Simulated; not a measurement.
CaZrN2 (ordering on wurtzite) under strain

An ordered 4-atom cell of CaZrN2 on the wurtzite lattice (P3m1), relaxed with r2SCAN in a PAW code. The symmetry is P3m1 (No. 156, trigonal); conventional cell a = 3.700 Å, c = 5.668 Å, 16.80 Å³ an atom. Ca has 4 N at 2.27–2.50 Å; Zr has 4 N at 1.93–2.19 Å; N has 3 Zr at 2.19 Å and 1 Ca at 2.50 Å; N has 1 Zr at 1.93 Å and 3 Ca at 2.27 Å.

The axes x, y and z are those of this cell:
```xyz
4
Lattice="3.7000 0.0000 0.0000 -1.8500 3.2043 0.0000 0.0000 0.0000 5.6685" Properties=species:S:1:pos:R:3 pbc="T T T"
Ca    0.0000    2.1362   -0.1175
Zr    1.8500    1.0681    2.8634
N     0.0000    2.1362    2.3837
N     1.8500    1.0681    4.7902
```

Unstrained: With PBE the valence top lies at H and the conduction bottom at K, 2.024 eV higher; the smallest vertical gap, at H, is 2.061 eV. A second conduction valley, at H, lies only 37 meV higher, so their order isn't settled. r2SCAN gives an indirect gap of 2.333 eV, from H to K; the least direct gap is 2.371 eV at H. A second conduction valley, at H, lies only 38 meV higher, so their order isn't settled. HSE06 gives an indirect gap of 3.032 eV, from H to K; the least direct gap is 3.065 eV at H. A second conduction valley, at H, lies only 33 meV higher, so their order isn't settled. Meshes: PBE 12×12×4, r2SCAN 12×12×4, HSE06 6×6×4. Strains are changes of length per length. After each strain the atoms were relaxed again with r2SCAN within the symmetry that the strain leaves, so tilts or polar shifts that break it weren't tested; points keep the names that they have in the unstrained zone. These are computed values for a spin-unpolarised cell that may be hypothetical; none is a measurement.

Changes of the least gap in eV (an overlap counts as a negative gap):
```
                                                      strain  volume change (%)  space group     PBE  r2SCAN   HSE06  energy rise, r2SCAN (meV/atom)
                            isotropic -1.5 % on every length               -4.4         P3m1  -0.011  -0.013  -0.008                            12.2
                                     uniaxial +1.5 % along z               +1.5         P3m1  +0.023  +0.024  +0.023                             1.3
                                     uniaxial +2.5 % along x               +2.5           Cm  -0.017  -0.018  -0.024                             5.3
epitaxial -2.0 % in the xy plane, free normal strain +2.86 %               -1.2         P3m1  +0.069  +0.072  +0.080                             6.5
```

Isotropic -1.5 % on every length. HSE06: the gap goes from 3.032 to 3.024 eV (-0.008 eV). Stress change with r2SCAN, compression positive: xx +5.93, yy +5.93, zz +4.51 GPa. For HSE06, dE_g/d ln V = 0.2 eV over this step.

Uniaxial +1.5 % along z, other directions held. HSE06: the gap goes from 3.032 to 3.055 eV (+0.023 eV). Stress change with r2SCAN, compression positive: xx -1.17, yy -1.17, zz -1.57 GPa.

Uniaxial +2.5 % along x, other directions held. HSE06: the gap goes from 3.032 to 3.008 eV (-0.024 eV); the edges go from H → K to (0.365, 0.318, -1/2) → Γ–K (0.98). Stress change with r2SCAN, compression positive: xx -4.00, yy -2.42, zz -1.96 GPa.

Epitaxial -2.0 % in the xy plane, free normal strain +2.86 %. HSE06: the gap goes from 3.032 to 3.112 eV (+0.080 eV). Stress change with r2SCAN, compression positive: xx +3.22, yy +3.22, zz +0.02 GPa.

Where an edge lies off the special points, it is a point of the mesh or the k point where a search put PBE's edge or least direct gap, reused for the other functionals, whose own edges may lie a little apart.

Coordinates of k points refer to the reciprocal vectors of the primitive cell of the runs.

The meshes of the hybrids are coarse, so their gaps aren't converged to the digits shown.

Wall times with 4 atoms in the input: PBE single point (5 runs), 3.7 to 8.6 s each; r2SCAN single point (5 runs), 7.9 to 18 s each; HSE06 single point (5 runs), 64 s to 1.9 min each. They ran on 2 threads of Intel Xeon Platinum 8488C (Sapphire Rapids). Launch command: `dft run input.yaml --threads 2 --pin off --max-ram 2211MiB --backend cpu --events-out ev --progress --plain --runs-dir out`. Each time covers all that its run computed. The hosts were shared, so the times are rough. The program was a development build.
